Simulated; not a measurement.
ZrRh: distorted cells

These are results of DFT PBEsol, scalar-relativistic, plane waves, PAW, not measurements.

Cutoff 420 eV; k points 14×14×12 on the computed 2-atom cell (Γ-centred); Gaussian smearing, width 0.10 eV; no spin polarisation.

Reference cell:

```
CELL_PARAMETERS angstrom
3.24624 0.00000 0.00000
0.00000 3.24624 0.00000
0.00000 0.00000 3.35126
ATOMIC_POSITIONS crystal
Zr 0.00000 0.00000 0.50000
Rh 0.50000 0.50000 0.00000
```

Each variant moves atoms of this cell by the vectors given, if any (Å), and then applies a symmetric strain (tensor components, Cartesian axes). The reference cell isn't relaxed at this level. Energies are per atom at zero smearing, counted from the lowest variant. Pressure is positive in compression.

1. strain (xx yy zz yz xz xy, %) -3.47 -3.47 -4.97 0.00 0.00 0.00
2. strain (xx yy zz yz xz xy, %) 1.54 1.54 4.54 0.00 0.00 0.00
3. strain (xx yy zz yz xz xy, %) 3.05 3.05 -2.95 0.00 0.00 0.00

| result | ΔE (meV/atom) | P (GPa) |
| --- | --- | --- |
| A | 64.3 | -14.70 |
| B | 0.0 | -8.83 |
| C | 69.5 | 21.20 |

Question: Which variant gave which result?

Answer: A is 2, B is 3, C is 1. The pressure falls as the cell grows: from the smallest volume to the largest the variants are 1, 3, 2.

Cost: 3 timed runs behind this (PBEsol single point; inputs of 2 atoms) took 10 to 12 s of wall time each, on one thread (processor not recorded). Launch command: `dft run input.yaml --threads 1 --pin off --max-ram 1331MiB --backend cpu --events-out ev --progress --plain --runs-dir out`. The program was a development build.
